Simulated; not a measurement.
TaS2:
```cif
data_S2Ta
_chemical_formula_sum 'Ta1 S2'
_space_group_name_H-M_alt 'P-3m1'
_space_group_IT_number 164
_space_group_name_Hall '-P 3 2"'
_cell_length_a 3.37655
_cell_length_b 3.37655
_cell_length_c 6.67847
_cell_angle_alpha 90.000
_cell_angle_beta 90.000
_cell_angle_gamma 120.000
loop_
_atom_site_label
_atom_site_type_symbol
_atom_site_symmetry_multiplicity
_atom_site_Wyckoff_symbol
_atom_site_fract_x
_atom_site_fract_y
_atom_site_fract_z
_atom_site_occupancy
Ta1 Ta 1 a 0.00000 0.00000 0.00000 1
S1 S 2 d 0.33333 0.66667 0.22979 1
```

Relaxed at zero pressure with PBE (plane waves, PAW).

Q: The volume is raised by 9 % and shape and atoms relax at that volume. What pressure results, and how do the axes share the change?

A: -0.1 GPa; a 0.1 %, b 0.1 %, c 8.8 %; the energy rises by 1 meV/atom.

Q: Give the new structure.

A: 
Space group P-3m1 (No. 164); a = 3.380 Å, b = 3.380 Å, c = 7.264 Å, α = 90.00°, β = 90.00°, γ = 120.00°

```
atom  site  symmetry       x       y       z
----  ----  --------  ------  ------  ------
Ta      1a      -3m.  0.0000  0.0000  0.0000
S       2d       3m.  0.3333  0.6667  0.2110
```

The phase is kept; no other phase was compared at this pressure.

Symmetry was held in the PBE relaxation. The run is not spin-polarised. The volume lies over 15 % above that of the usual cell of this phase: another minimum, or an error of the functional. A crystal of weakly bound layers computed without a dispersion correction: the cell and the soft elastic constants depend strongly on that. Spin–orbit coupling is left out wherever it is not named.

Potentials: the later of the program's two PAW sets.
